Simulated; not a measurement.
Level of theory: DFT PBE, scalar-relativistic, plane waves, PAW. Settings: cutoff 420 eV, Γ-centred meshes no coarser than 0.19 Å⁻¹ for metals and 0.3 Å⁻¹ for insulators (2π included), Gaussian smearing.

These are static lattice energies at zero pressure. Larger cells and other orderings weren't all tried, so the list isn't exhaustive. For metals, differences of a few meV/atom aren't resolved. Spin–orbit coupling is left out. No run is spin-polarised.

(1) Order these relaxed structures of CsHg by energy, lowest first, with the energy over the lowest of them.
A.

```cif
data_structure
_symmetry_space_group_name_H-M 'P-1'
_symmetry_Int_Tables_number 2
_cell_length_a 7.5165
_cell_length_b 7.8156
_cell_length_c 7.8429
_cell_angle_alpha 107.828
_cell_angle_beta 103.929
_cell_angle_gamma 92.291
_cell_volume 422.48
loop_
_atom_site_label
_atom_site_type_symbol
_atom_site_symmetry_multiplicity
_atom_site_Wyckoff_symbol
_atom_site_fract_x
_atom_site_fract_y
_atom_site_fract_z
_atom_site_occupancy
Cs1 Cs 2 i 0.76096 0.34207 0.55635 1
Cs2 Cs 2 i 0.31031 0.21110 0.87113 1
Hg1 Hg 2 i 0.81900 0.89500 0.70661 1
Hg2 Hg 2 i 0.13785 0.75568 0.94709 1
```

B.

```cif
data_structure
_symmetry_space_group_name_H-M 'Pm-3m'
_symmetry_Int_Tables_number 221
_cell_length_a 4.6594
_cell_length_b 4.6594
_cell_length_c 4.6594
_cell_angle_alpha 90.000
_cell_angle_beta 90.000
_cell_angle_gamma 90.000
_cell_volume 101.16
loop_
_atom_site_label
_atom_site_type_symbol
_atom_site_symmetry_multiplicity
_atom_site_Wyckoff_symbol
_atom_site_fract_x
_atom_site_fract_y
_atom_site_fract_z
_atom_site_occupancy
Cs1 Cs 1 a 0.00000 0.00000 0.00000 1
Hg1 Hg 1 b 0.50000 0.50000 0.50000 1
```

C.

```cif
data_structure
_symmetry_space_group_name_H-M 'Cccm'
_symmetry_Int_Tables_number 66
_cell_length_a 10.3554
_cell_length_b 10.4024
_cell_length_c 5.9075
_cell_angle_alpha 90.000
_cell_angle_beta 90.000
_cell_angle_gamma 90.000
_cell_volume 636.36
loop_
_atom_site_label
_atom_site_type_symbol
_atom_site_symmetry_multiplicity
_atom_site_Wyckoff_symbol
_atom_site_fract_x
_atom_site_fract_y
_atom_site_fract_z
_atom_site_occupancy
Cs1 Cs 4 f 0.25000 0.25000 0.50000 1
Hg1 Hg 4 d 0.50000 0.00000 0.50000 1
```

Results:

(1) A (0 meV/atom), B (50 meV/atom), C (116 meV/atom).

Timing: 6 of the runs behind this (PBE cell relaxation; inputs of 2 to 8 atoms) took 71 s to 17 min of wall time each (median 4.8 min), on 1 to 4 threads of various Arm Neoverse and Intel Xeon processors (where recorded). Launch command of the longest: `dft run input.yaml --threads 1 --pin off --max-ram 2560MiB --backend cpu --events-out ev --progress --plain --runs-dir out`. Some hosts were shared, so the times are rough. The program was a development build.
